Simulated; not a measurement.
The cell whose phonons are given is a generated cell of Pt: the first start was made by placing the elements on the sites of a structure type, and the end was not matched to a known phase here, so it may be hypothetical. Known forms of Pt include space group No. 225.

Phonons of a relaxed structure of Pt by density-functional perturbation theory (low response-accuracy setting, no LO–TO term) at Γ and zone-boundary points with q components 0 or ½ of the primitive reciprocal vectors. These are r2SCAN (plane waves to 500 eV, PAW, scalar-relativistic) values and carry that method's errors. Γ-centred k-mesh 22×22×22, Fermi–Dirac smearing 0.05 eV. The values are rounded to 5 cm⁻¹; in metals and narrow-gap cells they move by 10 % and more with mesh and smearing.

```xyz
1
Lattice="-1.6884 1.6884 1.3569 1.6884 -1.6884 1.3569 1.6884 1.6884 -1.3569" Properties=species:S:1:pos:R:3 pbc="T T T"
Pt     0.0000     0.0000     1.3569
```

Space group I4/mmm (No. 139), AFLOW prototype A_tI2_139_a (A_a).

```csv
q,wavenumbers (cm⁻¹; i marks imaginary)
Γ,0 (×3)
"N (½, 0, 0)","105, 125, 195"
"X (½, ½, 0)","55, 85, 185"
"M (½, ½, ½)","120, 180 (×2)"
```

What do these wavenumbers say about the structure?

No instability shows at these points (nothing beyond 15i cm⁻¹, the threshold used here). Other wavevectors were not sampled, so this does not prove stability.

No spin polarisation in the result.
